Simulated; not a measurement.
NaInSe2 (space group R-3m)

```
NaInSe2
1.0
    1.98533     1.14623     6.96547
   -1.98533     1.14623     6.96547
    0.00000    -2.29246     6.96547
Na In Se
1 1 2
Direct
  0.50000   0.50000   0.50000
  0.00000   0.00000   0.00000
  0.74032   0.74032   0.74032
  0.25968   0.25968   0.25968
```

This relaxed cell (volume V₀) is scaled evenly in all directions, its shape held. The atoms relax within the cell's symmetry.

Calculation: PBEsol (plane waves to 420 eV, PAW, scalar-relativistic). k mesh 10×10×10 (Γ-centred), Fermi-Dirac smearing 0.05 eV. Stress and pressure are positive under compression. NaInSe2 was relaxed with its symmetry unable to fall.

At one point of the scan the stress tensor (GPa) is:

```
   6.21     0.00     0.00
   0.00     6.21     0.00
   0.00     0.00     4.83
```

**Question.** Which point is it?
A. V/V₀ = 0.975
B. V/V₀ = 0.950
C. V/V₀ = 0.900
D. V/V₀ = 0.925

**Answer.** C, V/V₀ = 0.900

(Under strain, the slope of the energy per volume gives the stress and its curvature an elastic modulus.)
